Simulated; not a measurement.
In r²SCAN in a plane-wave PAW code, InP in the hexagonal phase (P6_3mc; In on 2b, P on 2b, In on 2a, P on 2a) relaxes to a = 4.173 Å, c = 13.664 Å. In on 2b has 4 nearest neighbours from 2.56 Å (tetrahedral); P on 2b has 4 nearest neighbours from 2.56 Å (tetrahedral); In on 2a has 4 nearest neighbours from 2.56 Å (tetrahedral); P on 2a has 4 nearest neighbours from 2.56 Å (tetrahedral). Its formation energy from the elements is -0.38 eV/atom, with no fitted shifts.

It is gapped at this level: 1.07 eV (direct). The valence maximum lies at Γ and the conduction minimum at Γ. The screened hybrid HSE06 puts the gap at 1.40 eV. Gap from r²SCAN with spin–orbit coupling: 1.04 eV. Electrons at the band edge weigh 0.073, 0.079, 0.079 mₑ (principal values).

An equation-of-state fit gives a bulk modulus of 68.1 GPa. The relaxed-ion elastic constants in GPa are C11 = 117, C12 = 49.4, C13 = 36.9, C33 = 133, C44 = 29.1. The elastic constants imply a Debye temperature near 303 K. Bader charges are In +0.97 to +0.98, P -0.98 to -0.97 e.

The start of the workflow was typed in or built on a structure type; the Crystallography Open Database copy checked does not list it. It is not the phase usual at ambient conditions (space group No. 216). The cell was relaxed with r²SCAN under the symmetry of its start; its stability against distortions is not shown here. The references are the lowest solids computed at this level, not always the standard phases. Scalar-relativistic: spin–orbit coupling is off unless named, which matters more the heavier the elements.

Potentials: the later of the program's two PAW sets.
